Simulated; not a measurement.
**TaAs₄Ge₂ as a free-standing sheet: computed properties**

TaAs4Ge2:
```
CELL_PARAMETERS angstrom
      3.76559     0.00000     0.00000
     -1.88279     3.26110     0.00000
      0.00000     0.00000    47.00000
ATOMIC_POSITIONS crystal
  As 0.33333 0.66667 0.39173
  Ge 0.66667 0.33333 0.41604
  As 0.66667 0.33333 0.46824
  Ta 0.00000 0.00000 0.50000
  As 0.66667 0.33333 0.53176
  Ge 0.66667 0.33333 0.58396
  As 0.33333 0.66667 0.60827
```
Free-standing layer in the xy plane with vacuum along z and no interaction between images.

Method: the unnamed program at the PBE level (PAW). Lattice and atoms are relaxed at this level; other levels are named.

**Structure**

* **In-plane lattice**: a = 3.766 Å
* **Distance between the outermost nuclei**: 10.18 Å

**Electronic structure**

- Electronic character = metallic
- Work function = 4.86 eV
- Gap with spin–orbit coupling = none

Space group P-6m2 (MA2Z4 (prismatic core, outer Z over the empty site)-type). The layer was typed in or built on a layer type; whether it exists free-standing was not checked. The PBE relaxation kept the symmetry of its start; its stability against distortions is not shown here. The workflow began spin-polarised and lost its moments. The cell computed holds one magnetic atom, so no antiferromagnetic order was within reach. Spin–orbit coupling is left out wherever it is not named.

Potentials: the later of the program's two PAW sets.
